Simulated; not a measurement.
Input file for the unnamed code:

Unnamed-code input:
```yaml
crystal:
  lattice:
    - [3.0803225166, 0.0, 0.0]
    - [0.0, 3.0803225166, 0.0]
    - [0.0, 0.0, 3.0803225166]
  atoms:
    - { symbol: Ti, position: [0.5, 0.5, 0.5] }
    - { symbol: Os, position: [0.0, 0.0, 0.0] }
kpoints:
  mp_grid: { grid: [13, 13, 13] }
  band_path:
    path:
      - [[0.0, 0.0, 0.0], [0.0, 0.5, 0.0], [0.5, 0.5, 0.0], [0.0, 0.0, 0.0], [0.5, 0.5, 0.5], [0.0, 0.5, 0.0]]  # Γ-X-M-Γ-R-X
      - [[0.5, 0.5, 0.5], [0.5, 0.5, 0.0]]  # R-M
    npoints: 18
hamiltonian:
  xc: r2scan
  pseudopotentials: { kind: paw }
scf:
  n_extra_bands: 8
  convergence: { dr2_threshold: 0.0000000001 }
  occupations: { method: gaussian, width: 0.1 }
checkpoint: { write: metal.run }
output:
  forces: true
  stress: true
  eigenvalues: true
  cutoff_correction: 700 eV
  dos:
    e_range: [-15.0, 12.0]
    de: 0.05
    nscf_kmesh: { grid: [20, 20, 20] }
    projected: { site_lists: { cell: [Os, Ti] } }
```

Output (shortened):

```
Pseudopotentials: kind: paw
Pseudopotential: Ti, paw, valence charge 12
Pseudopotential: Os, paw, valence charge 16
Functional definition: r2SCAN
Crystal: 2 atoms, lattice volume = 29.227 Å³
Basis set: ecut = 500 eV, 739 PW (Γ), exchange–correlation on 96×96×96 points (64 copies of the dense FFT grid, shifted against one another)
Bands: 22, of which v1, the nominal top of the filled ones, is band 14 counted from 1 (13 counted from 0)
Symmetry: 48 space group operations
Space group: Pm-3m (ITA 221), of the structure as read, at distance tolerance 3.1e-5 Å
k-points: 84 of 2197
PAW frozen core: Ti, regenerated for the run's functional
PAW frozen core: Os, regenerated for the run's functional
Initial wavefunctions: pseudopotential atomic-orbital guess
Eigensolver: davidson
Functional: x = r2scan, c = r2scan; τ floored in thin density (d = 2e-4 eV/Å³)
SCF iter   1: F=—  HF=-13903.650580 eV  |F-HF|=—  |Δ(HF+E_count)|=         —  Δρ=3.40e-2  dr2=5.48e-1  dr2_τ=8.34e-2  ethr=1.77e-3  ⟨swp⟩=4.8  Hψ=7297  notcnv=0
all-band conjugate gradients solve this SCF's bands
preconditioner: auto → none
SCF iter   2: F=—  HF=-13903.634606 eV  |F-HF|=—  |Δ(HF+E_count)|=   1.60e-2  Δρ=1.58e-2  dr2=9.95e-2  dr2_τ=5.18e-2  ethr=1.77e-3  ⟨swp⟩=2.0  Hψ=2991  notcnv=0  defer=196
SCF iter   3: F=—  HF=-13903.629705 eV  |F-HF|=—  |Δ(HF+E_count)|=   4.90e-3  Δρ=3.67e-3  dr2=9.93e-4  dr2_τ=2.23e-4  ethr=3.55e-4  ⟨swp⟩=2.0  Hψ=2161  notcnv=0  defer=196
SCF iter   4: F=—  HF=-13903.631289 eV  |F-HF|=—  |Δ(HF+E_count)|=   1.58e-3  Δρ=1.75e-3  dr2=1.73e-3  dr2_τ=1.54e-4  ethr=3.55e-6  ⟨swp⟩=2.0  Hψ=2805  notcnv=0  defer=196
SCF iter   5: F=—  HF=-13903.631074 eV  |F-HF|=—  |Δ(HF+E_count)|=   2.15e-4  Δρ=1.69e-4  dr2=1.21e-5  dr2_τ=7.17e-7  ethr=3.55e-6  ⟨swp⟩=1.4  Hψ=1766  notcnv=0  defer=196
SCF iter   6: F=—  HF=-13903.631079 eV  |F-HF|=—  |Δ(HF+E_count)|=   4.78e-6  Δρ=1.64e-4  dr2=1.32e-5  dr2_τ=8.07e-7  ethr=4.32e-8  ⟨swp⟩=2.1  Hψ=2187  notcnv=0  defer=196
SCF iter   7: F=—  HF=-13903.631081 eV  |F-HF|=—  |Δ(HF+E_count)|=   1.90e-6  Δρ=6.62e-6  dr2=1.33e-8  dr2_τ=2.01e-9  ethr=4.32e-8  ⟨swp⟩=1.2  Hψ=1688  notcnv=0  defer=196
SCF iter   8: F=—  HF=-13903.631070 eV  |F-HF|=—  |Δ(HF+E_count)|=   1.01e-5  Δρ=2.01e-6  dr2=1.53e-9  dr2_τ=2.19e-10  ethr=4.75e-11  ⟨swp⟩=2.4  Hψ=2532  notcnv=0  defer=196
SCF iter   9: F=-13903.631070 eV  HF=-13903.631070 eV  |F-HF|=1.82e-11  |Δ(HF+E_count)|=  1.76e-10  Δρ=1.61e-7  dr2=3.95e-12  dr2_τ=1.66e-12  ethr=1.00e-12  ⟨swp⟩=7.0  Hψ=7337  notcnv=0
SCF 1 converged in 9 iterations: F = -13903.631070 eV  dr2 = 3.95e-12
NSCF: frozen V_eff on 110 k-points
NSCF: frozen V_eff on 286 k-points
SCF converged after 9 iterations
Free energy (F): -13903.631070 eV
Harris-Foulkes:  -13903.631070 eV  (|F-HF|=1.82e-11)
Internal energy: -13903.629749 eV  (E = F + TS)
E sigma→0 (E₀):  -13903.630410 eV
Entropy (-TS):   -0.001321 eV (-0.661 meV/atom)
Estimated correction to a cutoff of 700 eV: -0.005379 eV
Fermi energy:    20.256179 eV
--- Per-component energies (eV) ---
  E_band       = -255.027046
  E_kinetic    = 837.470676
  E_local      = -1579.577592  (includes V_loc(G=0)·N_el)
  E_nonlocal   = 3.817312
  E_hartree    = 650.222517
  E_xc         = -347.347363
  E_vxc        = -449.070569  (∫ρ·V_xc dr)
  E_paw        = -10095.087815  (= ΣΔE_a)
  E_vpaw       = -395.719019  (= ΣTr[D̂ρ^β])
  E_aug_tail   = -0.000097  (compensation charges beyond the density's cutoff)
  E_vtau       = 27.607179  (kinetic-family band-sum trace: ∫τ·v_τ [+ j·A + Jᵃ·Aᵃ] dr)
  E_ewald      = -3372.488917
  E_core_change = -0.638470  (= ΣΔE_core)
  E_smearing   = -0.001321  (= −TS)
  E_closure    = 0.000000  (closes the sum)
  Σ components = -13903.631070   (vs F -13903.631070, Δ=0.00e0)
  [band-id]    e_kinetic+e_local+e_nonlocal+2·e_hartree+e_vxc+e_vpaw+e_augmentation_tail+e_vtau = -255.027076   (vs E_band -255.027046, Δ=-3.06e-5)
--- Forces (eV/Å), atoms counted from 1 ---
  atom   1  Ti     0.00000000     0.00000000     0.00000000
  atom   2  Os     0.00000000     0.00000000     0.00000000
  max |Σ_I F_I| component: 0.0 eV/Å
--- Stress (GPa, compression-positive) ---
       -0.000737       0.000000       0.000000
        0.000000      -0.000737       0.000000
        0.000000       0.000000      -0.000737
  P = ⅓ Tr σ = -0.0007 GPa (-0.007 kbar)
  The stress holds the Pulay correction. Without it, at fixed plane waves, as pw.x and ABINIT print it: P = -0.0984 GPa
  The stress includes an estimate of the error left by incomplete SCF convergence (largest component 0.0001 GPa).
--- Band table (eV; the first three rows and the last of 84) ---
  k-point 0: bands = ["-67.6477", "-39.1593", "-26.4054", "-26.4054", "-26.4054", "-14.2334", "-14.2334", "-14.2334", "11.2431", "14.8018", "14.8018", "18.8194", "18.8194", "18.8194", "22.3473", "22.3473", "24.0482", "24.0482", "24.0482", "29.5454", "29.5454", "29.5454"]
  k-point 1: bands = ["-67.6473", "-39.1583", "-26.4142", "-26.4042", "-26.4042", "-14.2487", "-14.2336", "-14.2336", "11.3791", "14.8667", "14.9025", "18.7912", "18.7912", "18.8680", "22.2084", "22.3949", "23.7545", "23.7545", "23.9686", "29.0703", "29.9943", "29.9943"]
  k-point 2: bands = ["-67.6463", "-39.1556", "-26.4386", "-26.4010", "-26.4010", "-14.2908", "-14.2342", "-14.2342", "11.7731", "15.0577", "15.1881", "18.7166", "18.7166", "19.0102", "21.8166", "22.5252", "23.0890", "23.0890", "23.7412", "27.9210", "31.1193", "31.1193"]
  k-point 83: bands = ["-67.6284", "-39.0947", "-26.5349", "-26.5343", "-26.5343", "-14.4376", "-14.4376", "-14.4355", "16.2171", "16.2935", "16.2935", "18.5093", "18.5706", "18.5706", "21.8304", "21.8304", "23.4885", "23.4885", "27.4925", "29.9287", "30.1960", "30.1960"]
  band table: 22 of 22 bands, residual norms ≤ 1.0e-3 eV
```

Cost: about 17 core-seconds (a rough figure) on shared cores.

The workflow started from a Materials Project entry (that database holds measured and hypothetical structures alike); the Crystallography Open Database files this formula in space group No. 221, but the cells were not matched. Its standing as an ambient phase is unchecked. The r²SCAN relaxation kept the symmetry of its start; whether a distortion lowers the energy is not shown. The run is not spin-polarised. Scalar-relativistic: spin–orbit coupling is off unless named, which matters more the heavier the elements.

Potentials: the later of the program's two PAW sets.

The unnamed code is a plane-wave DFT program.
